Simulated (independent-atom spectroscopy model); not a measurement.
Calculated for a thin film: kinematic factor at the mean atomic weight, Rutherford cross section in the laboratory frame with L'Ecuyer screening, area = atoms × cross section. Energy loss, isotope splitting and nuclear resonances are left out, resolution is ideal, and atoms about as light as the ion give no peak. Conditions: 2 MeV ⁴He ions, scattering angle 170°.

Task: Which composition gives this spectrum?

| energy (keV) | relative intensity |
| --- | --- |
| 1215 | 3.2 |
| 1635 | 14.6 |
| 1801 | 100.0 |

In this model the signal per atom, relative to the largest, is 0.0633 for the peak at 1215, 0.292 for the peak at 1635, 1.00 for the peak at 1801.

A. Eu₂Se₂S
B. Eu₂SeS
C. Eu₂Se₂S₃
D. Eu₂Se₃S₃

Result: B. Assignments: 1215 S, 1635 Se, 1801 Eu. Intensity over signal per atom gives S 3.2/0.0633 ≈ 50, Se 14.6/0.292 ≈ 50, Eu 100.0/1.00 ≈ 100, in the ratio 1 : 1 : 2.
